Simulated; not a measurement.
AgI in space group P6_3mc (No. 186; Ag on 2a, Ag on 2b, I on 2a, I on 2b) is relaxed with the unnamed program at the r²SCAN+D4 level (PAW). What lattice parameters of the conventional cell result?

a = 4.473 Å, c = 14.966 Å.

Give the free coordinates with the occupied sites.

In one choice of origin and axes:

| atom | site | symmetry | x | y | z |
|---|---|---|---|---|---|
| Ag | 2a | 3m. | 0.0000 | 0.0000 | 0.3229 |
| Ag | 2b | 3m. | 0.6667 | 0.3333 | 0.4272 |
| I | 2a | 3m. | 0.0000 | 0.0000 | 0.0145 |
| I | 2b | 3m. | 0.6667 | 0.3333 | 0.2354 |

Is it a metal or does it have a gap at this level?

A gap of 1.97 eV, direct.

The first step of the workflow began from a Materials Project structure, measured or hypothetical. Its sites differ from those of the usual phase in this space group: another stacking or structure type. The cell was relaxed with r²SCAN+D4 under the symmetry of its start; whether a distortion lowers the energy is not shown. No spin polarisation was allowed. Scalar-relativistic: spin–orbit coupling is off unless named, which matters more the heavier the elements.

Potentials: the earlier of the program's two PAW sets.
